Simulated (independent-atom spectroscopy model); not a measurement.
## Angle-resolved photoemission from 23 nm Zr on MgO

Simulated: angle-resolved photoelectron peak ratio of a uniform film on a substrate, with effective attenuation lengths from TPP-2M inelastic mean free paths (nominal band gaps) corrected for elastic scattering by the single-scattering albedo, Dirac-Hartree-Slater cross sections, magic-angle geometry in the dipole approximation. Angles are from the surface normal. Film Zr (5.87 g/cm³) on MgO (3.58 g/cm³), photon energy 5414.7 eV, peaks Zr 2p3/2 (film) and Mg 1s (substrate).

Attenuation lengths: 5.01 nm for the film peak in the film, 6.28 nm for the substrate peak in the film and 7.19 nm in the substrate.

The ratio is R = R∞·[1 − exp(−d/(L_f cos θ))]/exp(−d/(L_s cos θ)), with L_f and L_s the first two lengths and R∞ = 2.383 the ratio of the bulk signals, which holds the third.

| emission angle (°) | film/substrate ratio |
| --- | --- |
| 0 | 91.7 |
| 10 | 97.1 |
| 20 | 116 |
| 30 | 162 |
| 40 | 283 |
